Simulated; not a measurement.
Here is the system:

ZnPbO3:
Space group R3c, hexagonal axes (No. 161); a = b = 5.4292 Å, c = 14.3555 Å, α = β = 90.00°, γ = 120.00°

```csv
atom,site,symmetry,x,y,z
Zn,6a,3.,0.0000,0.0000,0.4993
Pb,6a,3.,0.0000,0.0000,0.2813
O,18b,1,0.3754,0.0262,0.2229
```
(The calculation used a cell of 10 atoms; values per cell refer to that cell.)

This is the r²SCAN-relaxed structure.

Task: All from r²SCAN in a plane-wave PAW code, unless another level is named. Predict the electronic dielectric constant ε∞ (DFPT).

Result: 6.71 (xx = yy), 6.33 (zz).

Task: Next, the Born charges (a third of the trace)?

Result: Zn +2.39, Pb +4.50, O -2.30 e.

The workflow started from a Materials Project entry (that database holds measured and hypothetical structures alike); the Crystallography Open Database copy checked does not list it. The structure is of the polar LiNbO3 type, a cation-ordered derivative of corundum (R-3c). Its standing as an ambient phase is unchecked. The cell was relaxed with r²SCAN under the symmetry of its start; of distortions, only those at the zone centre were tested. Scalar-relativistic: spin–orbit coupling is off unless named, which matters more the heavier the elements.

Potentials: the later of the program's two PAW sets.
